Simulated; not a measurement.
Input:

Input:
```yaml
crystal:
  lattice:
    - [0.0, 2.3192052761, 2.3192052761]
    - [2.3192052761, 0.0, 2.3192052761]
    - [2.3192052761, 2.3192052761, 0.0]
  atoms:
    - { symbol: N, position: [0.0, 0.0, 0.0] }
    - { symbol: In, position: [0.5, 0.5, 0.5] }
kpoints:
  mp_grid: { grid: [8, 8, 8] }
hamiltonian:
  xc: hse06
  pseudopotentials: { kind: paw }
magnetization: { noncollinear: true, spin_orbit: true }
scf:
  n_extra_bands: 12
  occupations: { method: gaussian, width: 0.02 }
output:
  eigenvalues: true
  eigenstates:
    e_range: [-9.0, 9.6]
    kpoints:
      - [0.0, 0.0, -0.5]  # VBM
      - [0.0, 0.0, 0.0]  # CBM
      - [0.0, 0.0, 0.0]  # GAMMA
      - [0.5, 0.0, 0.5]  # X
      - [0.5, 0.5, 0.5]  # L
      - [0.5, 0.25, 0.75]  # W
      - [0.375, 0.375, 0.75]  # K
      - [0.625, 0.25, 0.625]  # U
```

Output (shortened):

```
Pseudopotential: N, paw_fr, valence charge 5
Pseudopotential: In, paw_fr, valence charge 13
Functional definition: HSE06
non-collinear run that drives no moment, with spin-orbit …
Crystal: 2 atoms, lattice volume = 24.949 Å³
Basis set: ecut = 420 eV, 531 PW (Γ)
Bands: 30, of which v1, the nominal top of the filled ones, is band 18 counted from 1 (17 counted from 0)
Symmetry: 48 space group operations + 48 with time reversal
k-points: 29 of 512
Projection manifold: j_resolved (fully-relativistic pseudo-atomic orbitals)
SCF iter   1: F=—  HF=-5983.476771 eV  |F-HF|=—  |Δ(HF+E_count)|=         —  Δρ=7.81e-2  dr2=1.71e0  dr2_m=0.00e0 (ungated)  ethr=1.00e-1  |M|=0.00e0 ∫|m|=0.00e0 μB  |m|>n=0.0e0 m-floor=0.0e0 τ_xc=0.0e0  β_m=0.30  ⟨swp⟩=5.9  Hψ=3150  notcnv=0
preconditioner: auto → none
SCF iter   2: F=—  HF=-5983.092631 eV  |F-HF|=—  |Δ(HF+E_count)|=   3.84e-1  Δρ=3.73e-2  dr2=1.71e-1  dr2_m=0.00e0 (ungated)  ethr=9.52e-3  |M|=0.00e0 ∫|m|=0.00e0 μB  |m|>n=0.0e0 m-floor=0.0e0 τ_xc=0.0e0  β_m=0.34  ⟨swp⟩=3.0  Hψ=1888  notcnv=0  defer=2
SCF iter   3: F=—  HF=-5983.082449 eV  |F-HF|=—  |Δ(HF+E_count)|=   1.02e-2  Δρ=2.08e-2  dr2=5.10e-2  dr2_m=0.00e0 (ungated)  ethr=9.53e-4  |M|=0.00e0 ∫|m|=0.00e0 μB  |m|>n=0.0e0 m-floor=0.0e0 τ_xc=0.0e0  β_m=0.54  ⟨swp⟩=3.1  Hψ=1912  notcnv=0  defer=10
iter 4 solved again at ethr=5.48e-7 eV; its pass at ethr=2.83e-4 eV (dr2=9.87e-5 eV) is discarded
SCF iter   4: F=—  HF=-5983.080591 eV  |F-HF|=—  |Δ(HF+E_count)|=   1.86e-3  Δρ=1.03e-3  dr2=1.33e-4  dr2_m=0.00e0 (ungated)  ethr=5.48e-7  |M|=0.00e0 ∫|m|=0.00e0 μB  |m|>n=0.0e0 m-floor=0.0e0 τ_xc=0.0e0  β_m=0.58  ⟨swp⟩=4.8  Hψ=5022  notcnv=0  defer=12
SCF iter   5: F=—  HF=-5983.080623 eV  |F-HF|=—  |Δ(HF+E_count)|=   3.24e-5  Δρ=2.19e-4  dr2=4.72e-6  dr2_m=0.00e0 (ungated)  ethr=5.48e-7  |M|=0.00e0 ∫|m|=0.00e0 μB  |m|>n=0.0e0 m-floor=0.0e0 τ_xc=0.0e0  β_m=0.79  ⟨swp⟩=3.1  Hψ=1730  notcnv=0  defer=8
SCF iter   6: F=-5983.080629 eV  HF=-5983.080629 eV  |F-HF|=2.34e-7  |Δ(HF+E_count)|=   5.55e-6  Δρ=6.56e-5  dr2=5.17e-7  dr2_m=0.00e0 (ungated)  ethr=2.62e-8  |M|=0.00e0 ∫|m|=0.00e0 μB  |m|>n=0.0e0 m-floor=0.0e0 τ_xc=0.0e0  ⟨swp⟩=3.8  Hψ=1946  notcnv=0  defer=8
SCF 1 stopped early in 6 iterations: F = -5983.080629 eV  dr2 = 5.17e-7
Crystal: 2 atoms, lattice volume = 24.949 Å³
Projection manifold: j_resolved (fully-relativistic pseudo-atomic orbitals)
Exchange kernel: α = 0.2500, screened, ω = 0.2079 Å⁻¹, Wigner–Seitz truncation, v(0) = 1046.8597 eV·Å³, q-mesh 8×8×8, nearest image of the exchange supercell L …
Frozen-core exchange: fock
SCF iter   1: F=—  HF=-5983.063213 eV  |F-HF|=—  |Δ(HF+E_count)|=         —  Δρ=9.95e-3  dr2=1.29e-2  dr2_m=0.00e0 (ungated)  ethr=2.87e-8  |M|=0.00e0 ∫|m|=0.00e0 μB  |m|>n=0.0e0 m-floor=0.0e0 τ_xc=0.0e0  β_m=0.30  ⟨swp⟩=9.2  Hψ=5406  notcnv=0
preconditioner: auto → none
SCF iter   2: F=—  HF=-5983.059626 eV  |F-HF|=—  |Δ(HF+E_count)|=   3.59e-3  Δρ=1.61e-3  dr2=1.37e-3  dr2_m=0.00e0 (ungated)  ethr=2.87e-8  |M|=0.00e0 ∫|m|=0.00e0 μB  |m|>n=0.0e0 m-floor=0.0e0 τ_xc=0.0e0  β_m=0.61  ⟨swp⟩=5.0  Hψ=2984  notcnv=0
SCF iter   3: F=—  HF=-5983.067985 eV  |F-HF|=—  |Δ(HF+E_count)|=   8.36e-3  Δρ=1.91e-3  dr2=5.40e-4  dr2_m=0.00e0 (ungated)  ethr=2.87e-8  |M|=0.00e0 ∫|m|=0.00e0 μB  |m|>n=0.0e0 m-floor=0.0e0 τ_xc=0.0e0  β_m=0.61  ⟨swp⟩=5.0  Hψ=3390  notcnv=0
SCF iter   4: F=—  HF=-5983.067843 eV  |F-HF|=—  |Δ(HF+E_count)|=   1.42e-4  Δρ=2.37e-4  dr2=2.29e-5  dr2_m=0.00e0 (ungated)  ethr=2.87e-8  |M|=0.00e0 ∫|m|=0.00e0 μB  |m|>n=0.0e0 m-floor=0.0e0 τ_xc=0.0e0  β_m=0.74  ⟨swp⟩=4.0  Hψ=2136  notcnv=0
SCF iter   5: F=-5983.067960 eV  HF=-5983.067963 eV  |F-HF|=2.90e-6  |Δ(HF+E_count)|=   1.20e-4  Δρ=1.70e-4  dr2=5.65e-6  dr2_m=0.00e0 (ungated)  ethr=2.87e-8  |M|=0.00e0 ∫|m|=0.00e0 μB  |m|>n=0.0e0 m-floor=0.0e0 τ_xc=0.0e0  ⟨swp⟩=4.0  Hψ=2236  notcnv=0
SCF 2 stopped early in 5 iterations: F = -5983.067960 eV  dr2 = 5.65e-6
hybrid outer 1: dexx = +9.054e-3 eV, tail = 2.37e-5 eV
Crystal: 2 atoms, lattice volume = 24.949 Å³
Projection manifold: j_resolved (fully-relativistic pseudo-atomic orbitals)
Exchange kernel: α = 0.2500, screened, ω = 0.2079 Å⁻¹, Wigner–Seitz truncation, v(0) = 1046.8597 eV·Å³, q-mesh 8×8×8, nearest image of the exchange supercell L …
Frozen-core exchange: fock
SCF iter   1: F=—  HF=-5983.067699 eV  |F-HF|=—  |Δ(HF+E_count)|=         —  Δρ=5.51e-5  dr2=6.15e-7  dr2_m=0.00e0 (ungated)  ethr=6.58e-7  |M|=0.00e0 ∫|m|=0.00e0 μB  |m|>n=0.0e0 m-floor=0.0e0 τ_xc=0.0e0  β_m=0.30  ⟨swp⟩=3.9  Hψ=2072  notcnv=0
preconditioner: auto → none
iter 2 solved again at ethr=2.39e-10 eV; its pass at ethr=3.01e-9 eV (dr2=4.31e-8 eV) is discarded
SCF iter   2: F=-5983.067699 eV  HF=-5983.067699 eV  |F-HF|=3.32e-9  |Δ(HF+E_count)|=   5.23e-7  Δρ=1.79e-5  dr2=4.68e-8  dr2_m=0.00e0 (ungated)  ethr=2.39e-10  |M|=0.00e0 ∫|m|=0.00e0 μB  |m|>n=0.0e0 m-floor=0.0e0 τ_xc=0.0e0  ⟨swp⟩=2.7  Hψ=3962  notcnv=0  defer=22
SCF 3 converged in 2 iterations: F = -5983.067699 eV  dr2 = 4.68e-8
hybrid outer 2: dexx = +3.760e-7 eV, tail = 1.33e-7 eV, Δε = 2.60e-3 eV (about 2.84e-4 eV left of the loop's levels)
NSCF: frozen V_eff on 8 k-points
hybrid SCF converged: 2 outer / 7 inner (+6 warm-up), last move |dexx| = 3.76e-7 eV, tail = 1.33e-7 eV
Stability not checked (fock_operator)
Magnetization: |M| = 0.0000 μB,  M = (+0.0000, +0.0000, +0.0000) μB
Absolute magnetization: 0.0000 μB (∫|m|)
  site 0: m = (+0.0000, +0.0000, +0.0000) μB, |m| = 0.0000 μB  (R = 0.96 Å)
  site 1: m = (+0.0000, +0.0000, +0.0000) μB, |m| = 0.0000 μB  (R = 0.96 Å)
Free energy (F): -5983.067699 eV
Frozen-core exchange: fock
Harris-Foulkes:  -5983.067699 eV  (|F-HF|=3.32e-9)
Internal energy: -5983.067699 eV  (E = F + TS)
E sigma→0 (E₀):  -5983.067699 eV
Fermi energy:    13.009859 eV
--- Per-component energies (eV) ---
  E_band       = 24.899281
  E_kinetic    = 375.320377
  E_local      = -991.335923  (includes V_loc(G=0)·N_el)
  E_nonlocal   = 415.427809
  E_hartree    = 382.118403
  E_xc         = -218.732316
  E_vxc        = -139.782476  (∫ρ·V_xc dr)
  E_exx        = -45.980814  (= α·E_x^exact, valence–valence)
  E_paw        = -4299.841800  (= ΣΔE_a)
  E_vpaw       = -307.009754  (= ΣTr[D̂ρ^β])
  E_aug_tail   = 0.000121  (compensation charges beyond the density's cutoff)
  E_ewald      = -1600.535887
  E_core_change = 0.492331  (= ΣΔE_core)
  E_smearing   =  0.000000  (= −TS)
  E_closure    =  0.000000  (closes the sum)
  Σ components = -5983.067699   (vs F -5983.067699, Δ=0.00e0)
  [band-id]    e_kinetic+e_local+e_nonlocal+2·e_hartree+e_vxc+2·e_exx+e_vpaw+e_augmentation_tail = 24.895332   (vs E_band 24.899281, Δ=-3.95e-3)
--- Band table (eV; the first three rows and the last of 29) ---
  k-point 0: bands = ["-4.6874", "-4.6874", "-3.1853", "-3.1853", "-3.1853", "-3.1853", "-2.3735", "-2.3735", "-2.2800", "-2.2800", "-2.2800", "-2.2800", "11.5151", "11.5151", "11.6201", "11.6201", "11.6201", "11.6201", "13.5312", "13.5312", "26.1193", …
  k-point 1: bands = ["-4.4426", "-4.4426", "-3.1950", "-3.1950", "-3.1762", "-3.1762", "-2.3586", "-2.3586", "-2.3193", "-2.3193", "-2.2704", "-2.2704", "9.9170", "9.9170", "11.6739", "11.6739", "11.7318", "11.7318", "15.0970", "15.0970", "24.1120", …
  k-point 2: bands = ["-3.7884", "-3.7884", "-3.2341", "-3.2341", "-3.1543", "-3.1543", "-2.4334", "-2.4334", "-2.2880", "-2.2880", "-2.2279", "-2.2279", "7.7352", "7.7352", "11.9872", "11.9872", "12.0158", "12.0158", "16.6932", "16.6932", "22.0808", …
  k-point 28: bands = ["-4.4589", "-4.4589", "-3.1811", "-3.1811", "-2.6417", "-2.6417", "-2.3239", "-2.3239", "-2.1127", "-2.1127", "0.5882", "0.5882", "7.7546", "7.7546", "7.8900", "7.8900", "8.6369", "8.6369", "18.3216", "18.3216", "22.2270", "22.2270", …
```

Cost: roughly 11 core-minutes on shared cores.

The points marked VBM and CBM come from a semilocal run.

Space group Fm-3m (rock salt). This is a known high-pressure phase of the composition, computed here at zero pressure and temperature. The cell was relaxed with HSE06 under the symmetry of its start; its stability against distortions is not shown here.

Potentials: the later of the program's two PAW sets.

The program is a plane-wave DFT code.
